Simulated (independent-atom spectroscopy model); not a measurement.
# X-ray reflectivity of Cr / SiO₂

Model calculation of the specular X-ray reflectivity by Parratt recursion with Névot-Croce roughness and Henke factors; no beam divergence or background; θ is the grazing angle of incidence, not 2θ. Photon energy 17479.3 eV; layers from the top.

| layer | density (g/cm³) | thickness (nm) | roughness of its top (nm) |
| --- | --- | --- | --- |
| Cr | 6.49 | 1.75 | 0.58 |
| SiO₂ | 2.2 | substrate | 0.18 |

(θ (°), log₁₀ R): (0.100, -0.19), (0.150, -1.21), (0.200, -1.60), (0.250, -1.88), (0.300, -2.11), (0.350, -2.32), (0.400, -2.52), (0.450, -2.70), (0.500, -2.89), (0.550, -3.08), (0.600, -3.27), (0.650, -3.47), (0.700, -3.67), (0.750, -3.88), (0.800, -4.11), (0.850, -4.33), (0.900, -4.56), (0.950, -4.79), (1.000, -5.00), (1.050, -5.17), (1.100, -5.29), (1.150, -5.37), (1.200, -5.42), (1.250, -5.46), (1.300, -5.50), (1.350, -5.54), (1.400, -5.59), (1.450, -5.65), (1.500, -5.72), (1.550, -5.79), (1.600, -5.86), (1.650, -5.94), (1.700, -6.01), (1.750, -6.09), (1.800, -6.17), (1.850, -6.24), (1.900, -6.32), (1.950, -6.39), (2.000, -6.47), (2.050, -6.54)

The reflectivity stays below one half from 0.15° on. Away from its ends the grid shows no minima deeper than 0.02 in log₁₀ R, and log₁₀ R is -6.5 at 2.05°.
